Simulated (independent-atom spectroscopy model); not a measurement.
X-ray reflectivity of ZnSe / InP

Simulated: specular X-ray reflectivity by Parratt recursion with Névot-Croce roughness and Henke factors; no beam divergence or background; θ is the grazing angle of incidence, not 2θ. Photon energy 8047.8 eV; layers from the top.

```tsv
layer	density (g/cm³)	thickness (nm)	roughness of its top (nm)
ZnSe	5.1	47.4	0.26
InP	4.81	substrate	0.54
```

```
θ (°)  log₁₀ R
 0.07    -0.01
 0.09    -0.01
 0.11    -0.01
 0.13    -0.01
 0.15    -0.02
 0.17    -0.02
 0.19    -0.02
 0.21    -0.03
 0.23    -0.03
 0.25    -0.04
 0.27    -0.05
 0.29    -0.09
 0.31    -0.42
 0.33    -0.69
 0.35    -1.01
 0.37    -1.09
 0.39    -1.31
 0.41    -1.46
 0.43    -1.50
 0.45    -1.66
 0.47    -1.81
 0.49    -1.83
 0.51    -1.90
 0.53    -2.05
 0.55    -2.14
 0.57    -2.15
 0.59    -2.22
 0.61    -2.35
 0.63    -2.42
 0.65    -2.42
 0.67    -2.48
 0.69    -2.59
 0.71    -2.66
 0.73    -2.66
 0.75    -2.70
 0.77    -2.79
 0.79    -2.88
 0.81    -2.88
 0.83    -2.89
 0.85    -2.97
```

The reflectivity stays below one half from 0.31° on. Away from its ends the grid shows no minima deeper than 0.02 in log₁₀ R, and log₁₀ R is -3.0 at 0.85°.
